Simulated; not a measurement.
The computed numbers are results of LDA, scalar-relativistic (collinear spin) in a plane-wave PAW code at 420 eV, 8×8×10 k-mesh, Gaussian smearing of 0.05 eV. The datasets are the program's generated set soft_2.

The calculation on XMnGe, where X is one element, gave:

| Property | Result |
| --- | --- |
| Space group | P-6m2 (No. 187) |
| Conventional cell | a = 4.208 Å, b = 4.208 Å, c = 3.336 Å, α = 90.00°, β = 90.00°, γ = 120.00° |
| Volume | 17.06 Å³/atom |
| Band gap | zero (metallic) |
| Density of states at the Fermi level | 2.1 states/(eV·atom) |
| Magnetic state | ferromagnetic (the only order tried) |
| Site spin moments | X -0.10; Mn 0.88 μB |
| Spin moment of the cell | 0.78 μB |
| f electrons (orthogonalised atomic orbitals) | X 1.76 |
| Formation energy from the elements (0 K, uncorrected) | -0.25 eV/atom |

Sites: X on 1a, Mn on 1f, Ge on 1d.

Which element is X?
A. Fr
B. Ac
C. Pa
D. At

C. X is Pa, so the compound is PaMnGe.

The start was a prototype's sites filled with these elements, not a measured cell.

For elements this heavy, spin–orbit coupling would shift levels and gaps; it isn't included here. The run wasn't fully tested for a lower electronic state. Site moments are of spin, integrated over atomic spheres.

Run time: the run behind this (3 atoms in its input, 2 SCF iterations) took 32 s on 4 threads (processor not recorded). The program was a development build.
